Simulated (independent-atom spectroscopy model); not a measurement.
X-ray reflectivity of AlAs / TiSi₂ / Al / Si

Calculated: specular X-ray reflectivity by Parratt recursion with Névot-Croce roughness and Henke factors; no beam divergence or background; θ is the grazing angle of incidence, not 2θ. Photon energy 8047.8 eV; layers from the top.

```csv
layer,density (g/cm³),thickness (nm),roughness of its top (nm)
AlAs,3.71,10.6,0.69
TiSi₂,3.93,18.6,0.17
Al,2.64,12.2,0.94
Si,2.33,substrate,0.52
```

(θ (°), log₁₀ R): (0.070, -0.01), (0.090, -0.01), (0.110, -0.01), (0.130, -0.01), (0.150, -0.02), (0.170, -0.02), (0.190, -0.03), (0.210, -0.03), (0.230, -0.04), (0.250, -0.07), (0.270, -0.14), (0.290, -0.40), (0.310, -1.25), (0.330, -1.82), (0.350, -1.34), (0.370, -1.43), (0.390, -1.88), (0.410, -2.32), (0.430, -1.90), (0.450, -1.70), (0.470, -1.73), (0.490, -1.94), (0.510, -2.27), (0.530, -2.52), (0.550, -2.51), (0.570, -2.44), (0.590, -2.44), (0.610, -2.53), (0.630, -2.74), (0.650, -3.10), (0.670, -3.58), (0.690, -3.40), (0.710, -3.07), (0.730, -2.96), (0.750, -3.03), (0.770, -3.28), (0.790, -3.58), (0.810, -3.52), (0.830, -3.30), (0.850, -3.19), (0.870, -3.20), (0.890, -3.29), (0.910, -3.44), (0.930, -3.61), (0.950, -3.79), (0.970, -3.92), (0.990, -3.93), (1.010, -3.87), (1.030, -3.88), (1.050, -4.02), (1.070, -4.36), (1.090, -4.88), (1.110, -4.66), (1.130, -4.29), (1.150, -4.15), (1.170, -4.18), (1.190, -4.30), (1.210, -4.41), (1.230, -4.42), (1.250, -4.37)

The reflectivity stays below one half from 0.29° on. Away from its ends the grid shows 8 minima deeper than 0.02 in log₁₀ R, and log₁₀ R is -4.4 at 1.25°.
